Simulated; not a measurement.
Q: NiGe in space group Pnma (No. 62; Ni on 4c, Ge on 4c) is relaxed with plane-wave PAW PBEsol. What lattice parameters of the conventional cell result?

A: a = 5.284 Å, b = 3.468 Å, c = 5.720 Å.

Q: Give the free coordinates with the occupied sites.

A: In one choice of origin and axes:

```tsv
atom	site	symmetry	x	y	z
Ni	4c	.m.	0.0073	0.2500	0.8106
Ge	4c	.m.	0.1887	0.2500	0.4098
```

Q: Is it a metal or does it have a gap at this level?

A: No gap at this level.

Symmetry was held in the PBEsol relaxation. The workflow began spin-polarised and lost its moments. Scalar-relativistic: spin–orbit coupling is off unless named, which matters more the heavier the elements.

Potentials: the later of the program's two PAW sets.
